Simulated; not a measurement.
Crystals of one structure type (rock salt) and one family of elements, relaxed and computed with PBEsol (plane waves, PAW).

| crystal | K_Hill (GPa) | G_Hill (GPa) |
|---|---|---|
| LaBi | 52.6 | 27.8 |
| LaSb | 57.1 | 30.7 |
| LuBi | 60.9 | ? |
| YSb | 65.4 | 37.3 |
| LaP | 77.5 | 45.8 |
| YAs | 82.6 | 54.2 |
| LuN | 184 | 153 |

Question: Fit a straight line to ln G against ln K and predict the withheld value.

Answer: Least squares on the 6 shown rows: ln G = 1.37 × ln K + (-2.106), with a scatter of 2 %. For LuBi this gives 33.9. The run itself gave 35.6, above the line by about as much as YAs, one of the fitted rows, so this miss alone doesn't set LuBi apart.

Standing as an ambient phase not checked: LaBi, rock salt; LaSb, rock salt; LuBi, rock salt; YSb, rock salt; LaP, rock salt; YAs, rock salt; LuN, rock salt. All cells were relaxed under the symmetry of their starts (and spin orders); stability against distortions was not tested throughout. Rows with no word on spin ran without spin polarisation. Spin–orbit coupling is left out wherever it is not named.

Potentials: the later of the program's two PAW sets.
